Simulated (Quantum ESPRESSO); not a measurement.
Field gradients of MgZn$_{3}$S$_{4}$ from PBE PAW (JTH datasets; density from pw.x of a modified build of Quantum ESPRESSO, gradients reconstructed from it by a script), 20 Ha, k-mesh 4×4×4 through Γ:

```
CELL_PARAMETERS angstrom
      5.45480     0.00000     0.00000
      0.00000     5.45480     0.00000
      0.00000     0.00000     5.45480
ATOMIC_POSITIONS crystal
  Mg 0.50000 0.50000 0.50000
  Zn 0.00000 0.00000 0.50000
  Zn 0.50000 0.00000 0.00000
  Zn 0.00000 0.50000 0.00000
  S  0.75210 0.75210 0.24790
  S  0.75210 0.24790 0.75210
  S  0.24790 0.24790 0.24790
  S  0.24790 0.75210 0.75210
```
The cell was made here from a computed Materials Project entry: S5 and its equivalents moved by 0.04 Å along (-0.58, -0.58, 0.58), space group kept. The parent is MgZn3S4 in P-43m; whether this form has been observed was not checked. Stability against distortions was not tested.

Vzz is the sum of three terms, each taken along its main axis: the smooth valence density, the ions (nucleus and frozen core) with the augmentation charges of all other spheres, and the all-electron minus smooth density in the atom's own sphere. The split hangs on the datasets.  Cores are frozen. Against all-electron runs on small test molecules, this scheme's |Vzz| missed by +4 % on Zn, −3 % on S.

```csv
site,smooth valence density,ions and other spheres,own sphere,Vzz (a.u.)
"Zn (atoms 2, 3, 4)",-0.016,0.016,…,…
"S (atoms 5, 6, 7, 8)",-0.018,-0.024,…,…
```

What belongs in the gaps?


- Zn (atoms 2, 3, 4), own sphere: -0.034
- Zn (atoms 2, 3, 4), Vzz (a.u.): -0.034
- S (atoms 5, 6, 7, 8), own sphere: -0.448
- S (atoms 5, 6, 7, 8), Vzz (a.u.): -0.490
